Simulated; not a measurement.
HfSiO:
```
CELL_PARAMETERS angstrom
      3.27050     0.00000     0.00000
      0.00000     3.27050     0.00000
      0.00000     0.00000     7.17595
ATOMIC_POSITIONS crystal
  Hf 0.00000 0.50000 0.69234
  Hf 0.50000 0.00000 0.30766
  Si 0.00000 0.00000 0.00000
  Si 0.50000 0.50000 0.00000
  O  0.50000 0.00000 0.60952
  O  0.00000 0.50000 0.39048
```

Relaxed with PBEsol. Special points in fractions of this cell's reciprocal vectors: Γ (0.000, 0.000, 0.000); X (0.000, 0.500, 0.000); M (0.500, 0.500, 0.000); Z (0.000, 0.000, 0.500); R (0.000, 0.500, 0.500); A (0.500, 0.500, 0.500).

**Question.** List the band energies nearest the Fermi level at these points for DFT-PBEsol with PAW potentials.

**Answer.** In eV from the Fermi level; about four levels below and three above (degenerate sets whole), none deeper than 8.9 eV; points with the same levels are listed once.

| k | below | above |
|---|---|---|
| Γ | -2.84 -2.84 -2.37 -0.31 -0.21 | 1.44 1.44 2.06 |
| X | -2.58 -2.58 -0.40 -0.40 | 0.12 0.12 2.74 2.74 |
| M | -5.25 -5.25 -2.70 -2.70 | 1.72 1.72 2.15 2.15 |
| Z | -3.06 -2.86 -2.83 -2.83 | 0.37 0.55 1.29 1.29 |
| R | -3.54 -3.54 -0.15 -0.15 | 0.52 0.52 2.44 2.44 |
| A | -5.19 -5.19 -2.89 -2.89 | 0.42 0.42 2.79 2.79 |

Space group P4/nmm. The start of the workflow was typed in or built on a structure type; neither database checked (COD, Materials Project) lists it. Its standing as an ambient phase is unchecked. The PBEsol relaxation kept the symmetry of its start; its stability against distortions is not shown here. No spin polarisation was allowed. Scalar-relativistic: spin–orbit coupling is off unless named, which matters more the heavier the elements.

Potentials: the earlier of the program's two PAW sets. The files were generated under PBE; for other functionals the program regenerates the frozen cores, and for LDA and PBEsol the local potential too.
